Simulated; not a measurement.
Values for one crystal, relaxed and computed with DFT-r²SCAN with PAW potentials; other levels are named.

```yaml
volume_per_atom: 16.73 Å³
electronic_character: metallic (no gap)
Formation energy from the elements (no fitted shifts): -302 meV/atom
Density of states at the Fermi level: 0.32 states/eV per atom (mean over ±0.08 eV)
```

Q: Which compound is it?
(A) MnAu2, MoSi2 or CaC2 type
(B) ReTc, P-6m2 (Tc on 1e, Re on 1b)
(C) Li3In2, R-3m (Li on 6c, Li on 3a, In on 6c)
(D) SrAg5, P6/mmm (Sr on 1a, Ag on 2c, Ag on 3g)

A: A, MnAu2, MoSi2 or CaC2 type

Space group I4/mmm (MoSi2 or CaC2 type). The workflow started from a Materials Project entry (that database holds measured and hypothetical structures alike); the Crystallography Open Database files this formula in space group No. 139, but the cells were not matched. Its standing as an ambient phase is unchecked. Symmetry was held in the r²SCAN relaxation; its stability against distortions is not shown here. Magnetic state: ferromagnetic, the only order run, not a proven ground state. The cell computed holds one magnetic atom, so no antiferromagnetic order was within reach. Other orbital occupations within this spin state were not tried. The references are the lowest solids computed at this level, not always the standard phases. The manganese reference at this level is an antiferromagnetic Cmcm phase, not α-Mn (plain r²SCAN puts it about 0.13 eV/atom below the α-Mn state found). Scalar-relativistic: spin–orbit coupling is off unless named, which matters more the heavier the elements.

Potentials: the later of the program's two PAW sets.
